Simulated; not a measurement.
One stationary structure of Ru. Level of theory: PBE (plane waves to 420 eV, PAW, scalar-relativistic).

```
CELL_PARAMETERS angstrom
      2.72202     0.00000     0.00000
     -1.36101     2.35733     0.00000
      0.00000     0.00000     4.29077
ATOMIC_POSITIONS crystal
  Ru 0.33333 0.66667 0.75000
  Ru 0.66667 0.33333 0.25000
```

**Question.** Determine the symmetry and give the standard cell with its independent sites.

**Answer.** Space group P6₃/mmc (No. 194); a = b = 2.7220 Å, c = 4.2908 Å, α = β = 90.00°, γ = 120.00°

```csv
atom,site,symmetry,x,y,z
Ru,2d,-6m2,0.6667,0.3333,0.2500
```

This is the hcp (Mg type).

**Question.** Give the shortest distances between elements (the closest pairs, up to four, under 3.6 Å).

**Answer.** Ru–Ru 2.66 Å.

```yaml
volume_per_atom: 13.77 Å³
band_gap: zero (metallic)
Density of states at the Fermi level: about 0.84 states/eV/atom (0.05 eV Fermi–Dirac broadening, 20×20×11 k-mesh)
```

The run was made without spin polarisation.

The disturbed start had only inversion symmetry (P-1), so the hexagonal symmetry arose in the relaxation.

It was reached from a disturbed copy of a Im-3m (No. 229) cell (bcc (W type)), against which it lies -0.63 eV/atom.
